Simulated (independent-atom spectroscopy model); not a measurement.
**Photoelectron survey of ErCr₂Si₂**

Material: ErCr₂Si₂, density 6.379 g/cm³ (from a DFT-relaxed cell). Peak areas are calculated for a homogeneous solid (computed cross sections, dipole angular factors, TPP-2M paths, tabulated binding energies of the elements, no chemical shifts). The TPP-2M gap parameter is set to 0, which shortens the paths if the solid is an insulator. Listed are full shells bound by more than 14 eV, with kinetic energy above 150 eV and area above 1 % of the strongest (a doublet is listed only if both partners pass the cuts on binding and kinetic energy, and then whole if its stronger partner passes 1 %); Auger lines and the 2s levels of N, O and F are left out, and shallow levels are bands in real solids.

Conditions: photon energy 1486.7 eV, 45° between source and analyser.

```
binding energy (eV)  assignment  relative intensity
               24.7    Er 5p3/2                 4.7
               31.4    Er 5p1/2                 2.3
               42.2       Cr 3p                19.6
               50.6       Er 5s                 2.3
               74.1       Cr 3s                 9.0
               99.2    Si 2p3/2                 9.3
               99.8    Si 2p1/2                 4.7
              149.7       Si 2s                13.9
              167.6       Er 4d               100.0
              320.2    Er 4p3/2                30.9
              366.2    Er 4p1/2                13.3
              449.8       Er 4s                10.1
              574.1    Cr 2p3/2                89.9
              583.8    Cr 2p1/2                46.3
              696.0       Cr 2s                38.9
```

Q: How do the shares of the listed intensity compare with the atomic fractions?

A: Cr: 51.5 % of the intensity, 40.0 % of the atoms; Er: 41.4 % of the intensity, 20.0 % of the atoms; Si: 7.1 % of the intensity, 40.0 % of the atoms. Subshell cross sections and mean free paths differ from peak to peak.
